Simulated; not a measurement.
# RaBr2 in the fluorite structure

Computed with an electronic-structure code (plane waves, PAW, 600 eV cutoff): PBEsol, scalar-relativistic, no spin polarisation, Γ-centred 6×6×6 mesh, 0.05 eV Gaussian smearing. The datasets are the program's generated set soft_2.

```
Ra Br
1.0
     0.00000    3.88718    3.88718
     3.88718    0.00000    3.88718
     3.88718    3.88718    0.00000
Ra Br
1 2
Direct
  0.00000 0.00000 0.00000
  0.25000 0.25000 0.25000
  0.75000 0.75000 0.75000
```

The start was a prototype's sites filled with these elements, not a measured cell.

The cell is relaxed to zero pressure at this level.

The cell has space group Fm-3m (read at 0.01 Å). In it the stress is 0.01, 0.01, 0.01, 0.00, 0.00, 0.00 GPa and the largest force component 0.000 eV/Å. Each change below starts from this cell, without further relaxation. Stress is in GPa, positive in compression, in the order xx, yy, zz, yz, xz, xy; energies are counted from the cell above.

Question: One atom was moved along a Cartesian axis, and these forces appeared. Which atom, and about how far?
```
atom  Fx (eV/Å)      Fy     Fz
 Ra1      0.000   0.263  0.000
 Br2      0.000   0.171  0.000
 Br3      0.000  -0.434  0.000
```

Answer: Atom 3 (Br) is moved by 0.20 Å along y; the energy changes by 43.1 meV per cell.

Question: A single strain component, atoms carried along, gave the stress -0.33, -0.33, -0.82, 0.00, 0.00, 0.00. Which component, and about how large?

Answer: An engineering strain of 2 % in zz; the energy changes by 6.0 meV per cell.

These numbers lack spin–orbit coupling.

Time and hardware: 3 timed runs behind this (PBEsol single point; inputs of 3 atoms) took 1.8 to 5.2 s of wall time each, on 4 threads of Arm Neoverse V2. Launch command: `dft run input.yaml --threads 4 --pin off --max-ram 4096MiB --backend cpu --events-out ev --progress --plain --runs-dir out`. The hosts were shared with other jobs. The program was a development build.
